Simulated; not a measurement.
Task: Each is relaxed and computed with r²SCAN (plane waves, PAW). Which is the only metal?
(A) SiGeC2, P-4m2 (Si on 1a, C on 2g, Ge on 1c)
(B) SiGe, R-3m (Si on 6c, Ge on 6c)
(C) SiCO4, I-4 (Si on 2a, C on 2c, O on 8g)
(D) SiC, CsCl type

Result: D, SiC, CsCl type. SiC: metal; SiCO4: gap 7.90 eV (indirect); SiGeC2: gap 1.80 eV (indirect); SiGe: gap 0.65 eV (indirect). Constructed cells (a structure type filled with these elements, in neither database checked): SiC, CsCl type. Typed or built starts, not in the databases checked: SiCO4, I-4 (Si on 2a, C on 2c, O on 8g); SiGeC2, P-4m2 (Si on 1a, C on 2g, Ge on 1c); SiGe, R-3m (Si on 6c, Ge on 6c). Not the usual ambient phase: SiC, CsCl type. Unstable at this level: SiC, CsCl type. All cells were relaxed under the symmetry of their starts (and spin orders); stability against distortions was not tested throughout. Spin–orbit coupling is left out wherever it is not named.

Potentials: the earlier of the program's two PAW sets. The files were generated under PBE; for other functionals the program regenerates the frozen cores, and for LDA and PBEsol the local potential too.
